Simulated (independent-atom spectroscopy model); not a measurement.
# X-ray reflectivity of Ir / GaN / BN / SiC

Simulated: specular X-ray reflectivity by Parratt recursion with Névot-Croce roughness and Henke factors; no beam divergence or background; θ is the grazing angle of incidence, not 2θ. Photon energy 10000 eV; layers from the top.

```tsv
layer	density (g/cm³)	thickness (nm)	roughness of its top (nm)
Ir	22.35	27.7	0.68
GaN	6	4.79	0.27
BN	1.96	4.72	0.53
SiC	3.21	substrate	0.89
```

```tsv
θ (°)	log₁₀ R
0.07	-0.01
0.09	-0.01
0.11	-0.02
0.13	-0.02
0.15	-0.02
0.17	-0.02
0.19	-0.03
0.21	-0.03
0.23	-0.04
0.25	-0.04
0.27	-0.04
0.29	-0.05
0.31	-0.06
0.33	-0.06
0.35	-0.07
0.37	-0.08
0.39	-0.09
0.41	-0.11
0.43	-0.14
0.45	-0.19
0.47	-0.31
0.49	-0.58
0.51	-0.67
0.53	-1.02
0.55	-1.14
0.57	-1.01
0.59	-1.26
0.61	-1.82
0.63	-1.52
0.65	-1.34
0.67	-1.54
0.69	-2.20
0.71	-2.19
0.73	-1.73
0.75	-1.68
0.77	-1.98
0.79	-2.84
0.81	-2.57
0.83	-2.06
0.85	-1.98
0.87	-2.23
0.89	-3.00
0.91	-3.26
0.93	-2.47
0.95	-2.29
0.97	-2.42
0.99	-2.90
1.01	-4.28
1.03	-3.15
1.05	-2.73
```

The reflectivity stays below one half from 0.47° on. Away from its ends the grid shows 6 minima deeper than 0.02 in log₁₀ R, and log₁₀ R is -2.7 at 1.05°.
